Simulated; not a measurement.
BiTeBr:
```xyz
3
Lattice="4.2957 0.0000 0.0000 -2.1479 3.7202 0.0000 0.0000 0.0000 6.6799" Properties=species:S:1:pos:R:3 pbc="T T T"
Bi     0.0000     0.0000     0.0459
Te     0.0000     2.4801     1.7768
Br     2.1479     1.2401     4.8572
```

Relaxed with r²SCAN+D4. Special points in fractions of this cell's reciprocal vectors: Γ (0.000, 0.000, 0.000); M (0.500, 0.000, 0.000); K (0.333, 0.333, 0.000); A (0.000, 0.000, 0.500); L (0.500, 0.000, 0.500); H (0.333, 0.333, 0.500).

Task: List the band energies nearest the valence-band maximum at these points for r²SCAN+D4 with spin–orbit coupling (plane waves, PAW).

Result: In eV from the valence-band maximum; about four levels below and three above (degenerate sets whole), none deeper than 8.9 eV; points with the same levels are listed once.

```tsv
k	below	above
Γ	-0.65 -0.65 -0.59 -0.59	0.83 0.83 2.43 2.43
M	-1.40 -1.40 -0.74 -0.74	1.62 1.62 3.13 3.13
K	-2.21 -2.07 -1.48 -1.36	2.61 3.15 3.70
A	-0.50 -0.50 -0.10 -0.10	0.56 0.56 2.17 2.17
L	-1.52 -1.52 -1.33 -1.33	2.06 2.06 3.05 3.05
H	-1.19 -1.16 -0.77 -0.70	1.60 2.36 2.57
```

Space group P3m1. The workflow started from a Materials Project entry (that database holds measured and hypothetical structures alike); the Crystallography Open Database copy checked does not list it. With Te and Br taken as one species the cell has the higher symmetry P-3m1, so it may be an ordered model of a mixed-site phase. Whether it is the stable phase at ambient conditions was not checked. Symmetry was held in the r²SCAN+D4 relaxation; its stability against distortions is not shown here.

Potentials: the later of the program's two PAW sets.
